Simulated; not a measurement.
# CsLi₂Cl₃ in 7 trial structures

CsLi₂Cl₃ was placed in 7 structures, taken from a database of computed structures, borrowed from other compounds or built from prototypes, and relaxed with PBEsol and then r2SCAN+rVV10, symmetry kept. Energies are static, from a final single point; gaps are the least over its mesh and special points. Computed values for non-magnetic cells; some structures come from databases, others from prototypes and may be hypothetical.

| start | ends in | volume (Å³/atom) | energy, r2SCAN+rVV10 (meV/atom) | gap, r2SCAN+rVV10 (eV) | shaken (PBEsol) |
| --- | --- | --- | --- | --- | --- |
| CeAl2Cu3 type (No. 65) | Cmmm | 29.02 | 261 | 3.29 | falls 177 meV |
| database cell Immm (6 atoms) | Immm | 23.62 | 0 | 6.20 | returns (6 atoms) |
| MnCd2Te3 type (No. 156) | P3m1 | 27.93 | 186 | 4.25 | falls 31 meV |
| LaAl2Cu3 type (No. 65) | Cmmm | 29.02 | 261 | 3.29 | falls 165 meV |
| YB2Ru3 type (No. 191) | P6/mmm | 22.65 | 142 | 5.11 | falls 135 meV |
| SrCu2O3 type (No. 65) | Cmmm | 29.43 | 130 | 4.69 | falls 95 meV |
| CaSm2S3 type (No. 164) | P-3m1 | 22.87 | 112 | 4.55 | returns (6 atoms) |

Energies count from the lowest cell; the last column tells what a randomly displaced small cell does when relaxed without symmetry, which tests only the distortions that fit it.

Of the symmetric cells the lowest is the one started from database cell Immm (6 atoms), which ends in Immm (No. 71), 112 meV an atom below the next (CaSm2S3 type (No. 164)). With PBEsol some shaken cells land within 15 meV an atom of the lowest symmetric one. Other structures, not tried here, could lie lower.

The start from LaAl2Cu3 type (No. 65) relaxes into the same structure as CeAl2Cu3 type (No. 65). The falls are PBEsol's, in meV an atom on the shaken cell's own mesh; a cell that falls isn't a minimum, and its place in the table may change once it distorts.

The cells in order of energy (the first three):
- database cell Immm (6 atoms): Immm, 23.62 Å³ an atom. Cs has 12 Cl at 3.43–4.07 Å; Li has 5 Cl at 2.34–2.58 Å; Cl has 4 Li at 2.47–2.58 Å and 4 Cs at 3.68–4.07 Å; Cl has 2 Li at 2.34 Å and 4 Cs at 3.43 Å.
- CaSm2S3 type (No. 164): P-3m1, 22.87 Å³ an atom. Cs has 6 Cl at 3.32 Å; Li has 6 Cl at 2.64–2.65 Å; Cl has 3 Li at 2.64 Å and 3 Cs at 3.32 Å; Cl has 6 Li at 2.65 Å.
- SrCu2O3 type (No. 65): Cmmm, 29.43 Å³ an atom. Cs has 8 Cl at 3.46–3.49 Å; Li has 4 Cl at 2.37–2.51 Å; Cl has 3 Li at 2.37–2.51 Å and 2 Cs at 3.49 Å; Cl has 2 Li at 2.47 Å and 4 Cs at 3.46 Å.

The lowest symmetric cell:
```yaml
crystal:
  lattice:
    - [-2.32047, 2.53021, 6.03345]
    - [2.32047, -2.53021, 6.03345]
    - [2.32047, 2.53021, -6.03345]
  atoms:
    - { symbol: Cs, position: [0.50000, 0.50000, 0.00000] }
    - { symbol: Li, position: [0.80591, 0.80591, 0.00000] }
    - { symbol: Li, position: [0.19409, 0.19409, 0.00000] }
    - { symbol: Cl, position: [0.26377, 0.76377, 0.50000] }
    - { symbol: Cl, position: [0.73623, 0.23623, 0.50000] }
    - { symbol: Cl, position: [0.00000, 0.00000, 0.00000] }
```

The runs are scalar-relativistic, without spin-orbit coupling.

Wall time of the runs with 6 atoms in the input: r2SCAN+rVV10 single point (7 runs), 8.8 to 45 s each; PBEsol relaxation (14 runs), 5.2 s to 21 min each; r2SCAN+rVV10 relaxation (7 runs), 25 s to 2.6 min each. They ran on 2 threads of various AMD EPYC, Arm Neoverse and Intel Xeon processors. Launch command: `dft run input.yaml --threads 2 --pin off --max-ram 2211MiB --backend cpu --events-out ev --progress --plain --runs-dir out`. The times give a sense of scale, and aren't a controlled comparison. The hosts were shared with other jobs. The program was a development build.
